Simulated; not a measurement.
**Al4C and its competing phases**

All numbers below come from DFT PBE, scalar-relativistic, plane waves, PAW. All cells share a 420 eV cutoff and Γ-centred k meshes spaced at most about 0.3 Å⁻¹ (about 0.25 or finer for metals, 2π included). No spin polarisation.

Formation energies are uncorrected and refer to the elements' standard structures at the same level.

All energies are static (0 K, no zero-point motion). The reference form of C is held partly by dispersion forces, which this level lacks.

The competitors are the elements and 1 reference phase of this chemical system (from databases or known types: Al4C3), relaxed at the same level; other known phases may be missing.

The candidate was reached from: PdF4 type (Fdd2).

```cif
data_structure
_symmetry_space_group_name_H-M 'Fdd2'
_symmetry_Int_Tables_number 43
_cell_length_a 9.0672
_cell_length_b 9.1821
_cell_length_c 6.9299
_cell_angle_alpha 90.000
_cell_angle_beta 90.000
_cell_angle_gamma 90.000
_cell_volume 576.96
loop_
_atom_site_label
_atom_site_type_symbol
_atom_site_symmetry_multiplicity
_atom_site_Wyckoff_symbol
_atom_site_fract_x
_atom_site_fract_y
_atom_site_fract_z
_atom_site_occupancy
Al1 Al 16 b 0.86770 0.06463 0.51586 1
Al2 Al 16 b 0.86230 0.12040 0.97245 1
C1 C 8 a 0.25000 0.25000 0.99639 1
```

**Question.** Into what would it decompose?

**Answer.** Its formation energy is 0.214 eV/atom. The lowest competing mixture at this composition is this:

```tsv
phase	space group	source	share of atoms	ΔE_f (eV/atom)
Al	-	element	0.5333	0.000
Al4C3	R-3m (No. 166)	COD	0.4667	-0.089
```

The mixture lies at -0.042 eV/atom, and the candidate lies 0.26 eV/atom above it. The candidate matches no cell in the subsets of the Crystallography Open Database and the Materials Project at hand. A phase this far over the hull is unlikely to be made.
